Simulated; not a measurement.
**MgTi (P-6m2), two-dimensional strain map**

Method: DFT PBE, scalar-relativistic, plane waves, PAW. Settings: plane waves to 420 eV, k-mesh 18×18×10 (Γ-centred), Gaussian smearing 0.15 eV. No spin polarisation. Energies are free energies at this smearing, counted from the undisturbed cell; pressure is positive in compression.

The undisturbed cell (as given, not relaxed at this level; it stands at 0.5 GPa, and it needn't be the usual structure):

```
CELL_PARAMETERS angstrom
2.89434 0.00000 0.00000
-1.44717 2.50657 0.00000
0.00000 0.00000 5.25892
ATOMIC_POSITIONS crystal
Mg 0.00000 0.00000 0.00000
Ti 0.66667 0.33333 0.50000
```

The cell is strained by p along both x and y and by q along z, fractional coordinates fixed. Points are written (p, q).

Energy above the undisturbed cell in meV/atom (a dash: not computed):

```
 p \ q  -0.030  -0.015  0.000  0.015  0.030
-0.030    40.7    32.1   28.4   29.3   34.2
-0.015    18.3       –    8.5      –   16.0
 0.000     7.0     1.3    0.0    2.8    9.3
 0.030    12.7       –   11.8      –   25.5
```

Pressure in GPa:

```
 p \ q  -0.030  -0.015  0.000  0.015  0.030
-0.030     7.9     6.5    5.3    4.2    3.2
-0.015     5.1       –    2.7      –    0.8
 0.000     2.7     1.5    0.5   -0.5   -1.3
 0.030    -1.3       –   -3.2      –   -4.7
```

Time and hardware: 16 of the runs behind this (PBE single point; inputs of 2 atoms) took 4.3 to 7 s of wall time each (median 5 s), on one thread (processor not recorded). The program was a development build.
